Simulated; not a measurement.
YN (rock salt)

```
YN
1.0
    0.00000     2.42807     2.42807
    2.42807     0.00000     2.42807
    2.42807     2.42807     0.00000
N Y
1 1
Direct
  0.00000   0.00000   0.00000
  0.50000   0.50000   0.50000
```

Two-dimensional scan of atom 2 (Y, nearest neighbour N at 2.428 Å; its periodic images, 3.4 Å or more away, move with it): u runs along (1.000, 0.000, 0.000), v along (0.000, 0.000, 1.000) (Cartesian). Cell and other atoms are fixed.

Calculation: PBEsol (plane waves to 420 eV, PAW, scalar-relativistic). k mesh 9×9×9 (Γ-centred), Fermi-Dirac smearing 0.05 eV. Energies are smeared free energies. YN is run without spin polarisation. YN was relaxed with its symmetry unable to fall. ΔE is measured from the undisplaced structure. Axes are in Å.

What ΔE (meV/cell) does the calculation give at all points of the grid u = -0.360, -0.240, -0.120, 0.000, 0.120, 0.240, 0.360 by v = -0.360, -0.240, -0.120, 0.000, 0.120, 0.240, 0.360?

ΔE (meV/cell), with u across and v down:

```tsv
v \ u	-0.360	-0.240	-0.120	0.000	0.120	0.240	0.360
-0.360	551	383	321	311	321	383	551
-0.240	383	188	112	98	112	188	383
-0.120	321	112	31	15	31	112	321
0.000	311	98	15	0	15	98	311
0.120	321	112	31	15	31	112	321
0.240	383	188	112	98	112	188	383
0.360	551	383	321	311	321	383	551
```

(A displaced cell: forces are minus the slopes of the energy, force constants its curvatures, and phonons follow from these.)
